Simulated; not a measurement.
A relaxation computed with an electronic-structure code, from input to last step.

```yaml
crystal:
  lattice:
    - [-3.9162298969, 3.9162298969, 0.0]
    - [-3.9162298969, 0.0, 3.9162298969]
    - [0.0, 3.9162298969, 3.9162298969]
  atoms:
    - { symbol: Pt, position: [0.0, 0.0, 0.0] }
    - { symbol: Ir, position: [0.5, 0.0, 0.0] }
    - { symbol: Pt, position: [0.0, 0.5, 0.0] }
    - { symbol: Pt, position: [0.0, 0.0, 0.5] }
    - { symbol: Pt, position: [0.5, 0.5, 0.0] }
    - { symbol: Ir, position: [0.5, 0.0, 0.5] }
    - { symbol: Pt, position: [0.0, 0.5, 0.5] }
    - { symbol: Pt, position: [0.5, 0.5, 0.5] }
basis:
  ecutwfc: 500
kpoints:
  mp_grid: { grid: [8, 8, 8] }
hamiltonian:
  xc: r2scan
scf:
  occupations: { method: gaussian, width: 0.1 }
output:
  forces: true
  stress: true
  eigenvalues: true
relax:
  adjacent_minimum: "off"
  f_tol: 0.015
  max_steps: 60
  cell: { stress_tol: 0.15 }
```

```bash
dft run input.yaml --threads 1 --pin off --max-ram 2560MiB --backend cpu --events-out ev --progress --plain --runs-dir out
```

Level of theory: DFT r2SCAN, scalar-relativistic, plane waves, PAW.

Of 5 frames 4 are shown, positions in Å and forces in eV/Å; the SCF threshold varies from step to step. Steps run on the plane waves of an earlier cell, with a Pulay correction in the pressure. The basis is chosen afresh for the last frame, the zero of the energies, and at times for earlier ones too; energy and pressure step there, also at an unchanged geometry.

```xyz
8
Lattice="-3.9162 3.9162 0.0000 -3.9162 0.0000 3.9162 0.0000 3.9162 3.9162" Properties=species:S:1:pos:R:3:forces:R:3 pbc="T T T" step=1 free_energy_over_end_meV_per_atom=0.07 pressure_GPa=-0.18
Pt    0.0000    0.0000    0.0000    0.0000    0.0000    0.0000
Ir   -1.9581    1.9581    0.0000    0.0000    0.0000    0.0000
Pt   -1.9581    0.0000    1.9581    0.0000    0.0000    0.0000
Pt    0.0000    1.9581    1.9581    0.0000    0.0000    0.0000
Pt   -3.9162    1.9581    1.9581    0.0000    0.0000    0.0000
Ir   -1.9581    3.9162    1.9581    0.0000    0.0000    0.0000
Pt   -1.9581    1.9581    3.9162    0.0000    0.0000    0.0000
Pt   -3.9162    3.9162    3.9162    0.0000    0.0000    0.0000
8
Lattice="-3.9085 3.9162 0.0077 -3.9085 0.0077 3.9162 0.0000 3.9240 3.9240" Properties=species:S:1:pos:R:3:forces:R:3 pbc="T T T" step=2 free_energy_over_end_meV_per_atom=0.01 pressure_GPa=0.40
Pt    0.0000    0.0000    0.0000    0.0000    0.0000    0.0000
Ir   -1.9543    1.9581    0.0039    0.0000    0.0000    0.0000
Pt   -1.9543    0.0039    1.9581    0.0000    0.0000    0.0000
Pt    0.0000    1.9620    1.9620    0.0000    0.0000    0.0000
Pt   -3.9085    1.9620    1.9620    0.0000    0.0000    0.0000
Ir   -1.9543    3.9201    1.9659    0.0000    0.0000    0.0000
Pt   -1.9543    1.9659    3.9201    0.0000    0.0000    0.0000
Pt   -3.9085    3.9240    3.9240    0.0000    0.0000    0.0000
8
Lattice="-3.9097 3.9193 0.0083 -3.9097 0.0083 3.9193 0.0000 3.9277 3.9277" Properties=species:S:1:pos:R:3:forces:R:3 pbc="T T T" step=3 free_energy_over_end_meV_per_atom=0.01 pressure_GPa=-0.16
Pt    0.0000    0.0000    0.0000    0.0000    0.0000    0.0000
Ir   -1.9549    1.9597    0.0042    0.0000    0.0000    0.0000
Pt   -1.9549    0.0042    1.9597    0.0000    0.0000    0.0000
Pt    0.0000    1.9638    1.9638    0.0000    0.0000    0.0000
Pt   -3.9097    1.9638    1.9638    0.0000    0.0000    0.0000
Ir   -1.9549    3.9235    1.9680    0.0000    0.0000    0.0000
Pt   -1.9549    1.9680    3.9235    0.0000    0.0000    0.0000
Pt   -3.9097    3.9277    3.9277    0.0000    0.0000    0.0000
8
Lattice="-3.9103 3.9180 0.0071 -3.9103 0.0071 3.9180 0.0000 3.9250 3.9250" Properties=species:S:1:pos:R:3:forces:R:3 pbc="T T T" step=5 free_energy_over_end_meV_per_atom=0.00 pressure_GPa=0.00
Pt    0.0000    0.0000    0.0000    0.0000    0.0000    0.0000
Ir   -1.9552    1.9590    0.0035    0.0000    0.0000    0.0000
Pt   -1.9552    0.0035    1.9590    0.0000    0.0000    0.0000
Pt    0.0000    1.9625    1.9625    0.0000    0.0000    0.0000
Pt   -3.9103    1.9625    1.9625    0.0000    0.0000    0.0000
Ir   -1.9552    3.9215    1.9661    0.0000    0.0000    0.0000
Pt   -1.9552    1.9661    3.9215    0.0000    0.0000    0.0000
Pt   -3.9103    3.9250    3.9250    0.0000    0.0000    0.0000
```

It took 7.2 min on 1 thread of AMD EPYC 7R43 64-Core Processor (Zen 3) (shared host), peak memory 1.3 GiB.

Spin–orbit coupling is left out, which can shift energies with elements as heavy as these.